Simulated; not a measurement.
# Field gradients of KRb3CdCl6 from run to run

Cell of run 1: a Materials Project structure (computed, not necessarily an observed phase), atoms as given.

Space group R-3c:H (No. 167); a = 12.7376, c = 15.3413 Å, γ = 120.00°.

| site | Wyckoff | site symmetry | x | y | z |
| --- | --- | --- | --- | --- | --- |
| K | 6a | 32 | 0.0000 | 0.0000 | 0.2500 |
| Rb | 18e | .2 | 0.7110 | 0.0444 | 0.4167 |
| Cd | 6b | -3. | 0.0000 | 0.0000 | 0.0000 |
| Cl | 36f | 1 | 0.6377 | 0.4883 | 0.4383 |

One atom of each set is listed; the run and its k-mesh use a cell of 22 atoms with edges of 8.96, 8.96, 8.96 Å.

All runs are DFT with the program (plane waves and PAW, scalar-relativistic unless spin–orbit coupling is named, Γ-centred meshes, Fermi–Dirac smearing where given) in this cell.

Run 1: PBE, atoms as given; 420 eV, 3×3×3 k-points, smearing 0.02 eV.
Run 2: r2SCAN, atoms as given; 500 eV, 3×3×3 k-points, smearing 0.02 eV.
Run 3: PBE, gradients read without the response of the cores, atoms as given; 420 eV, 3×3×3 k-points, smearing 0.02 eV.

```csv
run,Rb V_zz (η),Cd V_zz (η),Cl V_zz (η)
1,-2.08 (0.38),-0.79 (0.00),7.11 (0.08)
2,?,?,?
3,-2.02 (0.38),-0.75 (0.00),7.01 (0.08)
```

V_zz in 10²¹ V/m²; 3 of the 4 sets of like atoms are followed.

Task: Estimate the row of run 2.

Result: Rb: -2.06 (0.37); Cd: -0.83 (0.00); Cl: 6.52 (0.10). It lies nearest to run 3, from whose tensors on these sites it differs by 0.50 at most (largest principal value of the difference, on Cl). Taken one at a time, the functional (r2SCAN with its higher cutoff) moves the tensors on these sites by up to 0.60 (largest principal value of the change, on Cl), the response of the cores by 0.10 (Cl).

Without spin–orbit coupling (the program notes it for Cd and Rb) the gradients can shift by some per cent, and by up to a factor of two, as the program warns.

Run times: 3 timed runs behind this (inputs of 22 atoms) took 30 to 70 s of wall time each, on one thread of Intel Xeon Platinum 8488C (Sapphire Rapids). Launch command: `dft run input.yaml --threads 1 --pin off --max-ram 2560MiB --backend cpu --events-out ev --progress --plain --runs-dir out`. The hosts were shared with other jobs. The program was a development build.
